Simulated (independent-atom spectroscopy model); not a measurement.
**X-ray reflectivity of HfO₂ / SnO₂ / Si₃N₄ / Al₂O₃**

Simulated: specular X-ray reflectivity by Parratt recursion with Névot-Croce roughness and Henke factors; no beam divergence or background; θ is the grazing angle of incidence, not 2θ. Photon energy 8047.8 eV; layers from the top.

| layer | density (g/cm³) | thickness (nm) | roughness of its top (nm) |
| --- | --- | --- | --- |
| HfO₂ | 9.61 | 45.4 | 0.81 |
| SnO₂ | 6.37 | 1.7 | 0.57 |
| Si₃N₄ | 2.96 | 3.67 | 0.41 |
| Al₂O₃ | 3.95 | substrate | 0.38 |

| θ (°) | log₁₀ R |
| --- | --- |
| 0.07 | -0.01 |
| 0.09 | -0.01 |
| 0.11 | -0.02 |
| 0.13 | -0.02 |
| 0.15 | -0.02 |
| 0.17 | -0.03 |
| 0.19 | -0.03 |
| 0.21 | -0.04 |
| 0.23 | -0.04 |
| 0.25 | -0.05 |
| 0.27 | -0.06 |
| 0.29 | -0.06 |
| 0.31 | -0.07 |
| 0.33 | -0.09 |
| 0.35 | -0.11 |
| 0.37 | -0.15 |
| 0.39 | -0.25 |
| 0.41 | -0.52 |
| 0.43 | -0.76 |
| 0.45 | -0.95 |
| 0.47 | -1.00 |
| 0.49 | -1.49 |
| 0.51 | -1.22 |
| 0.53 | -1.37 |
| 0.55 | -1.94 |
| 0.57 | -1.57 |
| 0.59 | -1.56 |
| 0.61 | -2.11 |
| 0.63 | -2.12 |
| 0.65 | -1.80 |
| 0.67 | -1.99 |
| 0.69 | -2.62 |
| 0.71 | -2.30 |
| 0.73 | -2.09 |
| 0.75 | -2.35 |
| 0.77 | -2.91 |
| 0.79 | -2.58 |
| 0.81 | -2.40 |
| 0.83 | -2.62 |
| 0.85 | -3.11 |
| 0.87 | -2.90 |
| 0.89 | -2.71 |
| 0.91 | -2.86 |
| 0.93 | -3.25 |
| 0.95 | -3.24 |
| 0.97 | -3.04 |
| 0.99 | -3.09 |
| 1.01 | -3.36 |
| 1.03 | -3.53 |
| 1.05 | -3.39 |
| 1.07 | -3.34 |
| 1.09 | -3.48 |
| 1.11 | -3.71 |
| 1.13 | -3.75 |
| 1.15 | -3.64 |
| 1.17 | -3.65 |
| 1.19 | -3.84 |
| 1.21 | -4.05 |
| 1.23 | -3.97 |
| 1.25 | -3.87 |

The reflectivity stays below one half from 0.41° on. Away from its ends the grid shows 10 minima deeper than 0.02 in log₁₀ R, and log₁₀ R is -3.9 at 1.25°.
